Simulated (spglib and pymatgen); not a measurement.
Simulated powder pattern, Cu Kα, λ = 1.54184 Å (kinematic, ideal powder, no thermal factors, no anomalous dispersion; the 14 strongest lines at most, above 1 %, up to 2θ = 90°):

```tsv
2θ (°)	I/Imax (%)
27.81	100
32.22	33
46.21	54
54.80	47
57.45	9.6
67.42	8.5
74.43	20
76.70	13
85.64	18
```

Problem. To which candidate does the pattern belong?
A) HgO, P3₂21 (No. 154), a = b = 3.7473 Å, c = 8.8990 Å, α = β = 90.00°, γ = 120.00°
B) NaF, Fm-3m (No. 225), a = b = c = 4.5718 Å, α = β = γ = 90.00°
C) HgF, I4/mmm (No. 139), a = b = 3.6589 Å, c = 11.0455 Å, α = β = γ = 90.00°
D) HgF2, Fm-3m (No. 225), a = b = c = 5.5564 Å, α = β = γ = 90.00°

Solution. D, HgF2, Fm-3m (No. 225), a = b = c = 5.5564 Å, α = β = γ = 90.00°

Other candidates: HgO, DFT-relaxed, Materials Project mp-1077107; HgF, DFT-relaxed, Materials Project mp-706; NaF, DFT-relaxed, Materials Project mp-682.

Structure: Materials Project mp-8177, relaxed with DFT. Worked out with spglib and pymatgen to 0.01 Å.
